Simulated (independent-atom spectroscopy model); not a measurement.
# Cs₂KBiCl₆: photon attenuation

Material: Cs₂KBiCl₆, density 3.178 g/cm³ (from a DFT-relaxed cell). Computed as the mass-weighted sum of elemental attenuation coefficients from the Elam tables.

Input settings:

```yaml
task: "attenuation"
elements: ["Cs", "K", "Bi", "Cl"]
counts: [2, 1, 1, 6]
density: 3.178   # g/cm^3
photon_energy: [21.9, 59.54, 100, 131.0, 200, 300, 356, 511, 611.0, 661.7]   # keV
```

```
hν (keV)  μ/ρ (cm²/g)  half-value layer (mm)  photo (%)  coherent (%)  incoherent (%)
    21.9        30.64                 0.0712       95.9           3.7             0.3
   59.54        4.777                  0.457       92.0           5.5             2.5
     100        2.500                  0.873       90.9           4.4             4.6
     131        1.283                   1.70       85.9           5.4             8.7
     200       0.4855                   4.49       72.5           6.6            20.8
     300       0.2245                   9.71       53.3           6.8            39.9
     356       0.1725                   12.6       44.6           6.4            49.0
     511       0.1107                   19.7       28.4           5.0            66.6
     611      0.09310                   23.4       22.3           4.2            73.5
   661.7      0.08679                   25.1       19.9           3.9            76.2
```
